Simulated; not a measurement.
## Convex hull of Ta–Tl

All numbers below come from DFT PBE, scalar-relativistic, plane waves, PAW. All cells share a 420 eV cutoff and Γ-centred k meshes spaced at most about 0.3 Å⁻¹ (about 0.25 or finer for metals, 2π included). No spin polarisation.

Formation energies are uncorrected and refer to the elements' standard structures at the same level.

These are static total energies at zero pressure. Spin–orbit coupling, which can matter for Ta and Tl, is left out.

Database cells and invented structures were relaxed alike (other known phases may be missing); the table has the lowest at each composition. The lowest database cells of Ta (-0.001) and Tl (-0.006) lie slightly below the reference, and the hull starts from those values.

```
phase  lowest structure                                        reached from  V (Å³/atom)  ΔE_f (eV/atom)  above hull (eV/atom)  gap on mesh (eV)
Ta3Tl  P4/mmm (No. 123)  a relaxed cell, shaken at random and relaxed again         19.0           0.316                 0.318              0.00
Ta2Tl     C2/c (No. 15)  a relaxed cell, shaken at random and relaxed again         20.4           0.358                 0.361              0.00
 TaTl  P6/mmm (No. 191)                                  CoSn type (P6/mmm)         24.5           0.566                 0.569              0.00
TaTl2  P4/mmm (No. 123)                                 Hg2Rh type (P4/mmm)         26.7           0.490                 0.494              0.00
```

No compound lies below the elements; the nearest is Ta3Tl at 0.316 eV/atom.

Ta3Tl in this cell would release 0.32 eV/atom by parting into 75.0 % Ta + 25.0 % Tl (shares of atoms). Ta2Tl in this cell would release 0.36 eV/atom by parting into 66.7 % Ta + 33.3 % Tl (shares of atoms). TaTl2 in this cell would release 0.49 eV/atom by parting into 33.3 % Ta + 66.7 % Tl (shares of atoms). Some types were kept out of the candidates beforehand, so the set may lack a known form.
